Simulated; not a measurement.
# Cs$_{2}$NaYI$_{6}$ (Fm-3m), kick along a soft mode, then relaxed

Theory: DFT PBE, scalar-relativistic, plane waves, PAW. Settings: plane waves to 420 eV, k-mesh 4×4×4 (Γ-centred), Gaussian smearing 0.05 eV. No spin polarisation. Energies are free energies at this smearing, counted from the undisturbed cell; pressure is positive in compression.

Zero of the scan (relaxed at this level; it needn't be the usual structure):

```
CELL_PARAMETERS angstrom
0.00000 6.19651 6.19651
6.19651 0.00000 6.19651
6.19651 6.19651 0.00000
ATOMIC_POSITIONS crystal
Cs 0.75000 0.75000 0.75000
Cs 0.25000 0.25000 0.25000
Na 0.50000 0.50000 0.50000
Y 0.00000 0.00000 0.00000
I 0.75602 0.24398 0.24398
I 0.24398 0.24398 0.75602
I 0.24398 0.75602 0.75602
I 0.24398 0.75602 0.24398
I 0.75602 0.24398 0.75602
I 0.75602 0.75602 0.24398
```

The atoms are moved along a zone-centre mode of 19i cm⁻¹ (Å):

| atom | ux | uy | uz |
| --- | --- | --- | --- |
| Cs1 | 0.000 | 0.000 | 0.000 |
| Cs2 | 0.000 | 0.000 | 0.000 |
| Na3 | 0.000 | 0.000 | 0.000 |
| Y4 | 0.000 | 0.000 | 0.000 |
| I5 | 0.000 | 0.000 | -0.106 |
| I6 | 0.106 | 0.106 | 0.000 |
| I7 | 0.000 | 0.000 | 0.106 |
| I8 | 0.000 | 0.000 | -0.106 |
| I9 | 0.000 | 0.000 | 0.106 |
| I10 | -0.106 | -0.106 | 0.000 |

Cell and atoms are then relaxed.

Question: Does the relaxation return to the undisturbed structure?

Answer: No. It ends 6.1 meV/atom below it. The final space group reads C2/m (tolerance 0.01 Å) and the volume changes by -0.51 %.

Final structure:

```
Cs Na Y I
1.0
     0.08143    6.23288    6.15844
     6.23288    0.08143    6.15844
     6.27092    6.27092    0.04338
Cs Na Y I
2 1 1 6
Direct
  0.74987 0.74987 0.74363
  0.25013 0.25013 0.25637
  0.50000 0.50000 0.50000
  0.00000 0.00000 0.00000
  0.71960 0.20947 0.27514
  0.24231 0.24231 0.82328
  0.28040 0.79053 0.72486
  0.20947 0.71960 0.27514
  0.79053 0.28040 0.72486
  0.75769 0.75769 0.17672
```

The relaxation, step by step (energy from the first step; small jumps at an unchanged geometry come where the plane waves are selected anew for the new cell):

```
step  ΔE (meV/atom) largest force component (eV/Å) pressure (GPa)
   1            0.0                           0.018           -0.01
   2           -0.1                           0.019            0.00
   3           -0.3                           0.020            0.00
   4           -3.0                           0.037           -0.04
   5           -3.3                           0.029            0.01
   6           -4.8                           0.063            0.13
   7           -5.0                           0.026            0.09
   8           -5.3                           0.004            0.00
   9           -5.3                           0.008            0.00
  10           -5.3                           0.001            0.00
  11           -5.3                           0.001            0.00
```

Frames along the relaxation (Å, eV/Å):

```xyz
10
Lattice="0.000 6.197 6.197 6.197 0.000 6.197 6.197 6.197 0.000" Properties=species:S:1:pos:R:3:forces:R:3 pbc="T T T" step=1
Cs    9.295    9.295    9.295   -0.001   -0.001    0.000
Cs    3.098    3.098    3.098    0.001    0.001    0.000
Na    6.197    6.197    6.197    0.000    0.000    0.000
Y     0.000    0.000    0.000    0.000    0.000    0.000
I     3.024    6.197    6.090   -0.007   -0.001   -0.018
I     6.303    6.303    3.024    0.016    0.016   -0.011
I     9.369    6.197    6.303    0.007    0.001    0.018
I     6.197    3.024    6.090   -0.001   -0.007   -0.018
I     6.197    9.369    6.303    0.001    0.007    0.018
I     6.090    6.090    9.369   -0.016   -0.016    0.011
10
Lattice="0.001 6.196 6.194 6.196 0.001 6.194 6.197 6.197 0.000" Properties=species:S:1:pos:R:3:forces:R:3 pbc="T T T" step=2
Cs    9.296    9.296    9.292   -0.001   -0.001    0.000
Cs    3.099    3.099    3.096    0.001    0.001    0.000
Na    6.197    6.197    6.194    0.000    0.000    0.000
Y     0.000    0.000    0.000    0.000    0.000    0.000
I     3.024    6.196    6.080    0.000   -0.001   -0.019
I     6.311    6.311    3.021    0.018    0.018    0.000
I     9.371    6.199    6.309    0.000    0.001    0.019
I     6.196    3.024    6.080   -0.001    0.000   -0.019
I     6.199    9.371    6.309    0.001    0.000    0.019
I     6.083    6.083    9.367   -0.018   -0.018    0.000
10
Lattice="0.002 6.196 6.193 6.196 0.002 6.193 6.199 6.199 0.000" Properties=species:S:1:pos:R:3:forces:R:3 pbc="T T T" step=3
Cs    9.298    9.298    9.291   -0.001   -0.001    0.000
Cs    3.100    3.100    3.095    0.001    0.001    0.000
Na    6.199    6.199    6.193    0.000    0.000    0.000
Y     0.000    0.000    0.000    0.000    0.000    0.000
I     3.025    6.196    6.070   -0.001   -0.001   -0.020
I     6.322    6.322    3.021    0.019    0.019   -0.001
I     9.373    6.201    6.316    0.001    0.001    0.020
I     6.196    3.025    6.070   -0.001   -0.001   -0.020
I     6.201    9.373    6.316    0.001    0.001    0.020
I     6.076    6.076    9.366   -0.019   -0.019    0.001
10
Lattice="0.021 6.201 6.174 6.201 0.021 6.174 6.220 6.220 0.002" Properties=species:S:1:pos:R:3:forces:R:3 pbc="T T T" step=4
Cs    9.327    9.327    9.267   -0.008   -0.008   -0.001
Cs    3.115    3.115    3.082    0.008    0.008    0.001
Na    6.221    6.221    6.174    0.000    0.000    0.000
Y     0.000    0.000    0.000    0.000    0.000    0.000
I     3.045    6.202    5.911   -0.037   -0.004   -0.029
I     6.483    6.483    3.011    0.019    0.019   -0.027
I     9.398    6.240    6.437    0.037    0.004    0.029
I     6.202    3.045    5.911   -0.004   -0.037   -0.029
I     6.240    9.398    6.437    0.004    0.037    0.029
I     5.960    5.960    9.338   -0.019   -0.019    0.027
10
Lattice="0.024 6.199 6.170 6.199 0.024 6.170 6.221 6.221 0.002" Properties=species:S:1:pos:R:3:forces:R:3 pbc="T T T" step=5
Cs    9.327    9.327    9.264   -0.009   -0.009   -0.001
Cs    3.117    3.117    3.078    0.009    0.009    0.001
Na    6.222    6.222    6.171    0.000    0.000    0.000
Y     0.000    0.000    0.000    0.000    0.000    0.000
I     3.042    6.198    5.895   -0.005   -0.003   -0.029
I     6.493    6.493    3.006    0.022    0.022    0.001
I     9.402    6.245    6.447    0.005    0.003    0.029
I     6.198    3.042    5.895   -0.003   -0.005   -0.029
I     6.245    9.402    6.447    0.003    0.005    0.029
I     5.950    5.950    9.336   -0.022   -0.022   -0.001
10
Lattice="0.069 6.212 6.145 6.212 0.069 6.145 6.254 6.254 0.027" Properties=species:S:1:pos:R:3:forces:R:3 pbc="T T T" step=7
Cs    9.345    9.345    9.252    0.004    0.004    0.005
Cs    3.190    3.190    3.066   -0.004   -0.004   -0.005
Na    6.268    6.268    6.159    0.000    0.000    0.000
Y     0.000    0.000    0.000    0.000    0.000    0.000
I     3.067    6.186    5.685    0.026    0.026    0.008
I     6.708    6.708    2.997   -0.015   -0.015    0.006
I     9.469    6.350    6.633   -0.026   -0.026   -0.008
I     6.186    3.067    5.685    0.026    0.026    0.008
I     6.350    9.469    6.633   -0.026   -0.026   -0.008
I     5.828    5.828    9.321    0.015    0.015   -0.006
10
Lattice="0.083 6.232 6.156 6.232 0.083 6.156 6.272 6.272 0.043" Properties=species:S:1:pos:R:3:forces:R:3 pbc="T T T" step=8
Cs    9.394    9.394    9.265    0.002    0.002    0.000
Cs    3.193    3.193    3.089   -0.002   -0.002    0.000
Na    6.294    6.294    6.177    0.000    0.000    0.000
Y     0.000    0.000    0.000    0.000    0.000    0.000
I     3.090    6.227    5.722   -0.001    0.000    0.004
I     6.703    6.703    3.018   -0.002   -0.002   -0.001
I     9.497    6.361    6.632    0.001    0.000   -0.004
I     6.227    3.090    5.722    0.000   -0.001    0.004
I     6.361    9.497    6.632    0.000    0.001   -0.004
I     5.885    5.885    9.337    0.002    0.002    0.001
10
Lattice="0.081 6.234 6.159 6.234 0.081 6.159 6.271 6.271 0.044" Properties=species:S:1:pos:R:3:forces:R:3 pbc="T T T" step=9
Cs    9.399    9.399    9.268   -0.002   -0.002    0.001
Cs    3.186    3.186    3.092    0.002    0.002   -0.001
Na    6.292    6.292    6.180    0.000    0.000    0.000
Y     0.000    0.000    0.000    0.000    0.000    0.000
I     3.090    6.223    5.740   -0.003    0.008   -0.004
I     6.690    6.690    3.021   -0.001   -0.001    0.001
I     9.495    6.362    6.620    0.003   -0.008    0.004
I     6.223    3.090    5.740    0.008   -0.003   -0.004
I     6.362    9.495    6.620   -0.008    0.003    0.004
I     5.895    5.895    9.340    0.001    0.001   -0.001
10
Lattice="0.081 6.233 6.158 6.233 0.081 6.158 6.271 6.271 0.043" Properties=species:S:1:pos:R:3:forces:R:3 pbc="T T T" step=10
Cs    9.398    9.398    9.268   -0.001   -0.001    0.000
Cs    3.187    3.187    3.092    0.001    0.001    0.000
Na    6.293    6.293    6.180    0.000    0.000    0.000
Y     0.000    0.000    0.000    0.000    0.000    0.000
I     3.090    6.228    5.734    0.000   -0.001    0.000
I     6.693    6.693    3.020    0.001    0.001    0.000
I     9.496    6.358    6.627    0.000    0.001    0.000
I     6.228    3.090    5.734   -0.001    0.000    0.000
I     6.358    9.496    6.627    0.001    0.000    0.000
I     5.893    5.893    9.340   -0.001   -0.001    0.000
10
Lattice="0.081 6.233 6.158 6.233 0.081 6.158 6.271 6.271 0.043" Properties=species:S:1:pos:R:3:forces:R:3 pbc="T T T" step=11
Cs    9.398    9.398    9.268   -0.001   -0.001    0.000
Cs    3.187    3.187    3.092    0.001    0.001    0.000
Na    6.293    6.293    6.180    0.000    0.000    0.000
Y     0.000    0.000    0.000    0.000    0.000    0.000
I     3.090    6.228    5.734    0.000   -0.001    0.000
I     6.693    6.693    3.020    0.001    0.001    0.000
I     9.496    6.358    6.627    0.000    0.001    0.000
I     6.228    3.090    5.734   -0.001    0.000    0.000
I     6.358    9.496    6.627    0.001    0.000    0.000
I     5.893    5.893    9.340   -0.001   -0.001    0.000
```

Cost: 1 run of about 11 core-minutes, on Arm Neoverse V2 (shared hosts).